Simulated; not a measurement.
**Absorbers for cryogenic calorimeters**

Screening note. A cold calorimeter or bolometer resolves small energies when its absorber holds little heat, and in an insulator that falls as (T/Θ)³.

The yardstick is Si. A cube of 1 mm edge at 0.3 K; all rows have a gap at this level.

Data:

Where the numbers come from: Debye temperature: r²SCAN, elastic tensor, Hill average; volume per atom, density: r²SCAN, relaxed cell.

Model: C per volume = 1944 J/(K·mol)(T/Θ)³/(0.6022 V) = 3228 (T/Θ)³/V; thermodynamic noise = √(k_B T² C_total); relative noise = noise/noise_ref.

```csv
crystal,Debye temperature (K),V (Å³/atom),density (g/cm³),C (J/K per cm³),noise (eV),noise (relative)
Li2O (anti-fluorite),991,7.97,2.08,1.124e-8,23.33,0.86
CsBr (CsCl type),140,40.41,4.37,7.860e-7,195.1,7.2
4H-SiC,1190,10.33,3.22,5.007e-9,15.57,0.58
6H-ZnS,362,19.57,4.13,9.388e-8,67.42,2.5
MgSe (zinc blende),262,26.29,3.26,1.843e-7,94.46,3.5
KI (rock salt),137,44.58,3.09,7.603e-7,191.9,7.1
Li2Se (anti-fluorite),395,17.87,2.88,7.914e-8,61.90,2.3
"Si (diamond type), reference",659,20.17,2.31,1.510e-8,27.04,1.00
```

Started from generated or typed cells, with no claim that the phase is known: MgSe (zinc blende). Runs started from generated or typed cells of the structure named: 4H-SiC; Si. Not checked to be the ambient phase: 6H-ZnS. Spin–orbit coupling is left out unless named.

Worked example:

Worked for 4H-SiC:

C = 3228 × (0.3/1190)³/10.33 = 5.007e-9 J/K per cm³; noise: 0.3 × √(1.3806×10⁻²³ × 5.007e-9 × 0.00100)/1.602×10⁻¹⁹ = 15.57 eV; relative noise: 15.57/27.04 = 0.58.

Result:

By relative noise (lowest first): 4H-SiC (0.58 ± 0.035), Li2O (0.86 ± 0.052), Si (1.00 ± 0.060), Li2Se (2.3 ± 0.14) ≈ 6H-ZnS (2.5 ± 0.15), MgSe (zinc blende) (3.5 ± 0.21), KI (7.1 ± 0.43) ≈ CsBr (7.2 ± 0.43). The ± follows from allowances picked for this note (Debye temperature 4 %, volume per atom 1 %), carried to first order and added in quadrature, each row's own inputs moving alone; ≈ joins neighbours closer than their two ± added in quadrature. At the edge of that rule, so that a last digit could turn the call: 6H-ZnS and Li2Se. On this figure 2 of 7 candidates do clearly better than the reference.

Pareto front for low relative noise and high density: 4H-SiC (0.58, 3.22); 6H-ZnS (2.5, 4.13); CsBr (7.2, 4.37). The reference is off the front.

The usual expectation is that Debye temperature falls with density (dense absorbers stop radiation well, but heavy atoms slow sound and lower Θ). These rows show that weakly (rank correlation −0.52 over 8 rows); without KI it is −0.75.

Caveats:

Θ comes from averaged elastic constants. Free carriers, two-level defects, nuclear spins and metal films add heat capacity that the Debye law lacks. Where several phases of a formula are at hand, those over 0.1 eV/atom above the lowest were not drawn (by r²SCAN where it compared them, else by the largest value; a layered or molecular lowest phase counts only with a dispersion term); other phases could lie lower still. Rows were sampled with a lean to familiar crystals, related or not, whatever their agreement with measurement; tables with many equal figures were not kept. Limits of the draw: gap over 1 eV but for Si, Ge and GaAs, no magnets; for moduli and speeds, an anisotropy index under 2.5, no layered crystals; no unfamiliar magnets, and cubic perovskites only if shown or known to be stable. As a rule kept out of such tables: 4f compounds, open-shell compounds run without a Hubbard term, cells found unstable in the tests at hand, cells close to a higher symmetry, and runs set to a pressure or over 12 % in volume from the crystal's fullest run.
